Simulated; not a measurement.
With plane-wave PAW HSE06, Al$_{2}$ZnSe$_{4}$ in the tetragonal phase (I-4; Al on 2d, Al on 2b, Zn on 2a, Se on 8g) relaxes to a = 5.596 Å, c = 10.897 Å. Al on 2d has 4 nearest neighbours from 2.40 Å (tetrahedral); Al on 2b has 4 nearest neighbours from 2.40 Å (tetrahedral); Zn has 4 nearest neighbours from 2.48 Å (tetrahedral); Se has 3 nearest neighbours from 2.40 Å (trigonal pyramidal).

It is gapped at this level: 3.27 eV (smallest direct gap 3.27 eV).

An equation-of-state fit gives a bulk modulus of 41.9 GPa. Bader charges are Al +2.20, Zn +0.85, Se -1.31 e.

The workflow started from a Materials Project entry (that database holds measured and hypothetical structures alike); the Crystallography Open Database files this formula in space group No. 82, but the cells were not matched. Whether it is the stable phase at ambient conditions was not checked. The cell was relaxed with HSE06 under the symmetry of its start; its stability against distortions is not shown here. The hybrid was solved on a coarse mesh, the path and, where they were found, the r²SCAN edge points; its band edges are the extreme levels among these. Scalar-relativistic: spin–orbit coupling is off unless named, which matters more the heavier the elements.

Potentials: the later of the program's two PAW sets.
